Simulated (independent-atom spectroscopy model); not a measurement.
# X-ray reflectivity of GaP / SiC

Calculated: specular X-ray reflectivity by Parratt recursion with Névot-Croce roughness and Henke factors; no beam divergence or background; θ is the grazing angle of incidence, not 2θ. Photon energy 8047.8 eV; layers from the top.

```
layer  density (g/cm³)  thickness (nm)  roughness of its top (nm)
  GaP             3.81            2.49                       0.28
  SiC             3.21       substrate                       0.83
```

(θ (°), log₁₀ R): (0.100, -0.01), (0.150, -0.01), (0.200, -0.02), (0.250, -0.05), (0.300, -0.93), (0.350, -1.39), (0.400, -1.71), (0.450, -1.96), (0.500, -2.17), (0.550, -2.36), (0.600, -2.53), (0.650, -2.68), (0.700, -2.82), (0.750, -2.95), (0.800, -3.07), (0.850, -3.19), (0.900, -3.30), (0.950, -3.40), (1.000, -3.50), (1.050, -3.60), (1.100, -3.69), (1.150, -3.78), (1.200, -3.87), (1.250, -3.96), (1.300, -4.04), (1.350, -4.12), (1.400, -4.19), (1.450, -4.27), (1.500, -4.34), (1.550, -4.41), (1.600, -4.48), (1.650, -4.54), (1.700, -4.61), (1.750, -4.67), (1.800, -4.73), (1.850, -4.79), (1.900, -4.85), (1.950, -4.91), (2.000, -4.97), (2.050, -5.02), (2.100, -5.08), (2.150, -5.13), (2.200, -5.19), (2.250, -5.24), (2.300, -5.30), (2.350, -5.35), (2.400, -5.40), (2.450, -5.45), (2.500, -5.51), (2.550, -5.56), (2.600, -5.61), (2.650, -5.66), (2.700, -5.71), (2.750, -5.76), (2.800, -5.81), (2.850, -5.87), (2.900, -5.92), (2.950, -5.97), (3.000, -6.02), (3.050, -6.06)

The reflectivity stays below one half from 0.3° on. Away from its ends the grid shows no minima deeper than 0.02 in log₁₀ R, and log₁₀ R is -6.1 at 3.05°.
